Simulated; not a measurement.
## CrBr, settings compared

input.yaml:

```yaml
crystal:
  lattice:
    - [2.130282, 3.292305, 0.0]
    - [2.130282, -3.292305, 0.0]
    - [1.363425, 0.0, -6.642104]
  atoms:
    - { symbol: Cr, position: [0.0, 0.0, 0.0] }
    - { symbol: Cr, position: [0.0, 0.0, 0.5] }
    - { symbol: Br, position: [0.32, 0.68, 0.75] }
    - { symbol: Br, position: [0.68, 0.32, 0.25] }
  symmetry: { tolerance: 0.0003 }
kpoints:
  mp_grid: { grid: [5, 5, 3], shift: [0, 0, 0] }
magnetization:
  spin_polarized: false
scf:
  occupations: { method: gaussian, width: 0.0148 }
hamiltonian:
  pseudopotentials: { kind: paw }
  xc: pbe
basis:
  ecutwfc: 420
output:
  forces: true
  stress: true
  eigenvalues: true
```

Run with:

```bash
dft run input.yaml --threads 1 --pin off --max-ram 2560MiB --backend cpu --events-out ev --progress --plain --runs-dir out
```

Origin of the cell: a known structure type with other elements, at an estimated volume, so it need not be a known compound.

Output of this run (shortened):

```
Pseudopotentials: kind: paw
Pseudopotential: Cr, paw, valence charge 14, recommended cutoff 420 eV (normal), Cr.paw
Pseudopotential: Br, paw, valence charge 7, recommended cutoff 420 eV (normal), Br.paw
Functional definition: PBE
  exchange = pbe_x(kappa = kappa, mu = beta*pi^2/3)
  correlation = pbe_c(beta = beta)
Crystal: 4 atoms, lattice volume = 93.169 Å³
Basis set: ecut = 420 eV, 1821 PW (Γ), exchange–correlation on 54×54×96 points (8 copies of the dense FFT grid, shifted against one another)
Bands: 26, of which v1, the nominal top of the filled ones, is band 21 counted from 1 (20 counted from 0)
Symmetry: 4 space group operations
Space group: C2/c (ITA 15), of the structure as read, at distance tolerance 1.4e-3 Å
k-points: 24 of 75
[… 4 lines left out …]
Initial density: superposition of atomic densities (neutral atoms: chi_scale 0, normalization atom), corrected by the library's trained network
Functional: x = pbe(κ = 0.804, μ = 0.219515), c = pbe(β = 0.066725)
SCF iter   1: F=—  HF=-12316.296915 eV  Δρ=1.04e-2  dr2=4.85e-2
SCF iter   2: F=—  HF=-12316.302103 eV  Δρ=9.42e-3  dr2=2.77e-2  defer=11
SCF iter   3: F=—  HF=-12316.296213 eV  Δρ=3.66e-3  dr2=5.40e-3  defer=11
SCF iter   4: F=—  HF=-12316.297575 eV  Δρ=3.01e-3  dr2=3.70e-3  defer=11
SCF iter   5: F=—  HF=-12316.297170 eV  Δρ=6.75e-4  dr2=2.26e-4  defer=11
SCF iter   6: F=—  HF=-12316.297151 eV  Δρ=2.91e-4  dr2=7.01e-5  defer=11
SCF iter   7: F=—  HF=-12316.297152 eV  Δρ=2.59e-4  dr2=4.69e-5  defer=11
SCF iter   8: F=—  HF=-12316.297151 eV  Δρ=1.01e-4  dr2=6.25e-6  defer=11
SCF iter   9: F=—  HF=-12316.297150 eV  Δρ=4.33e-5  dr2=1.04e-6  defer=11
SCF iter  10: F=—  HF=-12316.297151 eV  Δρ=2.42e-5  dr2=2.92e-7  defer=11
SCF iter  11: F=-12316.297151 eV  HF=-12316.297151 eV  Δρ=9.67e-6  dr2=4.26e-8
SCF 1 converged in 11 iterations: F = -12316.297151 eV  dr2 = 4.26e-8
SCF converged after 11 iterations
Free energy (F): -12316.297151 eV
Harris-Foulkes:  -12316.297151 eV  (|F-HF|=3.88e-9)
Internal energy: -12316.294090 eV  (E = F + TS)
E sigma→0 (E₀):  -12316.295620 eV
Entropy (-TS):   -0.003062 eV (-0.765 meV/atom)
Fermi energy:    8.627676 eV
--- Per-component energies (eV) ---
  E_band       = -577.674924
  E_kinetic    = 945.528269
  E_local      = -4343.439257  (includes V_loc(G=0)·N_el)
  E_nonlocal   = 308.563263
  E_hartree    = 1787.565063
  E_xc         = -797.954520
  E_vxc        = -549.872330  (∫ρ·V_xc dr)
  E_paw        = -6890.891262  (= ΣΔE_a)
  E_vpaw       = -513.583314  (= ΣTr[D̂ρ^β])
  E_aug_tail   = 0.000790  (compensation charges beyond the density's cutoff)
  E_ewald      = -3325.666435
  E_smearing   = -0.003062  (= −TS)
  Σ components = -12316.297151   (vs F -12316.297151, Δ=0.00e0)
--- Forces (eV/Å), atoms counted from 1 ---
  atom   1  Cr     0.000000     0.000000     0.000000
  atom   2  Cr     0.000000     0.000000     0.000000
  atom   3  Br     0.000000    -0.187732     0.000000
  atom   4  Br     0.000000     0.187732    -0.000000
  max |Σ_I F_I| component: 5.55e-17 eV/Å
--- Stress (GPa, compression-positive) ---
       -8.911092      -0.000000      -1.695866
       -0.000000     -13.015356       0.000000
       -1.695867       0.000000     -14.775954
  P = ⅓ Tr σ = -12.2341 GPa (-122.341 kbar)
```

The same input was run again with these changes:

1. `scf.lower_state_search` default → full; `basis.ecutrho_ratio` default → 6
2. `accuracy` default → high; `scf.n_extra_bands` default → 16
3. `basis.ecutwfc` 420 → "550 eV"; `scf.occupations.width` 0.0148 → 0.1
4. `scf.max_iter` default → 1

| run | end | SCF iterations | P (GPa) | max force component (eV/Å) | gap on mesh (eV) | moment (μB) | ΔE(σ→0) (meV/atom) |
| --- | --- | --- | --- | --- | --- | --- | --- |
| base | converged | 11 | -12.23 | 0.188 | none | – | 0 |
| 1 | converged | 17 | -12.23 | 0.188 | none | – | 0.00 |
| 2 | converged | 17 | -12.23 | 0.188 | none | – | 0.00 |
| 3 | converged | 11 | -12.11 | 0.183 | none | – | -2.01 |
| 4 | SCF not converged | 1 | – | – | – | – | – |

Energies are compared only where functional, datasets, charge and starting cell are the same.

Caveats of the base run: no spin polarisation, so a magnetic state may lie lower; the k mesh is coarse if the cell is a metal.

Time of the base run: 4.3 s on 1 thread of Intel(R) Xeon(R) Platinum 8375C CPU @ 2.90GHz (Ice Lake), on a shared host, peak memory 0.41 GiB, from the program's own first density.
